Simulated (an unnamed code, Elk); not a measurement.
Core-level binding energy of Ag in elemental Ag

```yaml
crystal:
  lattice:
    - [4.14687, 0.00000, 0.00000]
    - [0.00000, 4.14687, 0.00000]
    - [0.00000, 0.00000, 4.14687]
  atoms:
    - { symbol: Ag, position: [0.00000, 0.00000, 0.00000] }
    - { symbol: Ag, position: [0.50000, 0.50000, 0.00000] }
    - { symbol: Ag, position: [0.50000, 0.00000, 0.50000] }
    - { symbol: Ag, position: [0.00000, 0.50000, 0.50000] }
```

The cell is held at a set volume and isn't relaxed, so it needn't be at zero pressure.

All numbers are PBE results (scalar-relativistic) from Elk 11.2.3 (with local patches), with a Γ-centred 6×6×6 k mesh, Fermi–Dirac smearing of 0.082 eV, R·Kmax = 7, lmax = 8, sphere radii Ag 2.63 bohr, no spin polarisation. Methods: all-electron APW+lo with Dirac cores.

Elk's basis wasn't converged run by run.

Part or all of an electron is taken from a core state of atom 1 (Ag) and put into the lowest empty bands, so the cell stays neutral. The hole repeats at 4.1 Å and is shared by both spins, which makes its energy higher than that of a spin-polarised hole, most of all for deep s shells.

```
         hole  ground-state level below the Fermi level (eV)  ΔE per electron (eV)  level below the new Fermi level (eV)  valence charge drawn into the sphere (e)
0.50 in 3p3/2                                         544.41                550.19                                556.42                                     0.383
1.00 in 3p3/2                                         544.41                556.36                                     ?                                         ?
```

Problem. Give the missing entry: row "1.00 in 3p3/2", column "level below the new Fermi level (eV)".

Solution. 568.84.

Problem. Fill in "valence charge drawn into the sphere (e)" for the row "1.00 in 3p3/2".

Solution. 0.730.

Problem. Which two entries should agree by Slater's transition-state argument, and do they?

Solution. The level at half a hole and the energy of the whole hole: 556.42 against 556.36 eV, a difference of 0.06 eV. The whole hole costs 12.0 eV more than the depth of the ground-state level.

Problem. What does the unnamed code give on PAW files with a hole dataset, in the same cell and mesh (cutoff 420 eV, files made under PBE, valence with spin)?

Solution. 3d 367.88 eV, 2p 3397.65 eV, 3p 566.10 eV. For p, d and f shells these are weighted means of the spin–orbit lines, which lie above the line of higher j. The two programs treat the hole's spin and the core's relativity in different ways, so their absolute values needn't agree.

Problem. Replace the atom by Cd (the equivalent core). How alike is the screening?

Solution. The sphere gains 0.765 e over the ground state, against 0.730 e of valence charge with the whole hole.

The d density of states in the atom's sphere (states/eV, from each run's Fermi level), which dipole absorption from the hole's shell reaches:

```
E (eV)  ground state  whole hole    Z+1
  -1.0         0.115       0.011  0.011
  -0.5         0.075       0.017  0.016
   0.0         0.052       0.019  0.019
   0.5         0.074       0.022  0.022
   1.0         0.073       0.025  0.025
   1.5         0.064       0.027  0.027
   2.0         0.057       0.022  0.023
   2.5         0.056       0.021  0.021
   3.0         0.045       0.029  0.029
   3.5         0.038       0.030  0.029
   4.0         0.052       0.039  0.039
   4.5         0.058       0.051  0.052
   5.0         0.058       0.061  0.060
   5.5         0.070       0.066  0.065
   6.0         0.075       0.052  0.053
   6.5         0.077       0.048  0.047
   7.0         0.063       0.078  0.071
   7.5         0.043       0.071  0.065
   8.0         0.070       0.072  0.072
   8.5         0.090       0.072  0.084
   9.0         0.074       0.052  0.063
   9.5         0.082       0.056  0.053
```

Wall times with 4 atoms in the input: unnamed code (2 runs), 7.2 to 14 s each. They ran on one thread of Intel Xeon 6975P-C (Granite Rapids). The times give a sense of scale. The hosts were shared with other jobs. The unnamed code was a development build.
